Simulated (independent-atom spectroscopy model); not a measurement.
# Simulated characterisation of H₄OF₂

Density 1.761 g/cm³ (from a DFT-relaxed cell); formula mass 58.0 g/mol; mass fractions H 7.0 %, O 27.6 %, F 65.5 %.

**Photoelectron survey.** Peak areas are calculated for a homogeneous solid (computed cross sections, dipole angular factors, TPP-2M paths, tabulated binding energies of the elements, no chemical shifts). The TPP-2M gap parameter is set to 0, which shortens the paths if the solid is an insulator. At this photon energy non-dipole terms are ignored and TPP-2M is extrapolated. Listed are full shells bound by more than 14 eV, with kinetic energy above 150 eV and area above 1 % of the strongest (a doublet is listed only if both partners pass the cuts on binding and kinetic energy, and then whole if its stronger partner passes 1 %); Auger lines and the 2s levels of N, O and F are left out, and shallow levels are bands in real solids.

Conditions: photon energy 9251.7 eV, 54.7° between source and analyser.

```tsv
binding energy (eV)	assignment	relative intensity
532.0	O 1s	30.7
685.4	F 1s	100.0
```

**Electron-excited X-ray lines.** Simulated for a thin foil from relativistic binary-encounter-Bethe cross sections with tabulated yields, Coster-Kronig feeding and branching; no absorption or detector response. Only a fixed set of main lines is modelled (Kα, Kβ; from Sc Lℓ, Lη, Lα, Lβ1-4,6,15, Lγ1-3; from Gd Mα and Mβ, which are rough), and Siegbahn partners within 80 eV are merged at their weighted mean. Lines under 0.5 % are left out.

Conditions: 300 keV beam, spectrum up to 20 keV.

```tsv
energy (keV)	assignment	relative intensity
0.525	O Kα1,2	44.1
0.677	F Kα1,2	100.0
```

**X-ray optical constants.** With n = 1 − δ + iβ, δ and β are computed by summing Henke factors over the formula unit; they are rough near edges. The attenuation length counts photoabsorption alone, and no critical angle is given where β exceeds 0.3 δ.

| hν (eV) | δ | β | attenuation length (μm) | critical angle (°) |
| --- | --- | --- | --- | --- |
| 61.5 | 6.062e-02 | 4.969e-02 | 0.0323 | – |
| 91.84 | 3.470e-02 | 1.709e-02 | 0.0629 | – |
| 204 | 7.888e-03 | 1.342e-03 | 0.360 | 7.20 |
| 524.9 | 9.889e-04 | 4.511e-05 | 4.17 | 2.55 |
| 1680 | 1.388e-04 | 1.309e-05 | 4.49 | 0.955 |
| 1740 | 1.294e-04 | 1.148e-05 | 4.94 | 0.922 |
| 2984.3 | 4.353e-05 | 1.474e-06 | 22.4 | 0.535 |
| 4510.8 | 1.887e-05 | 2.906e-07 | 75.3 | 0.352 |
| 6090 | 1.030e-05 | 8.698e-08 | 186 | 0.260 |
| 17479.3 | 1.239e-06 | 1.099e-09 | 5140 | 0.0902 |

The total electron density is 0.548 per Å³.

**Electron mean free paths.** Computed with TPP-2M (inelastic) and free-atom Dirac partial waves (elastic, transport); the effective attenuation length for overlayers is L = λ(1 − 0.738 ω) with albedo ω = λ/(λ + λ_tr). The TPP-2M gap parameter is set to 0, which shortens the paths if the solid is an insulator. Both formulas are extrapolated above 2 keV.

TPP-2M valence count per formula unit: 24; free-electron plasmon energy 24.6 eV.

```csv
energy (eV),inelastic λ (nm),elastic (nm),transport (nm),albedo,attenuation length (nm)
200,1.01,1.04,2.43,0.293,0.791
426,1.60,1.73,7.00,0.186,1.38
500,1.78,1.93,8.82,0.168,1.56
1230,3.50,3.77,36.3,0.088,3.28
2000,5.17,5.61,81.6,0.060,4.94
3000,7.21,7.98,164,0.042,6.98
8000,16.5,19.6,930,0.017,16.3
10000,20.0,24.2,1390,0.014,19.7
```
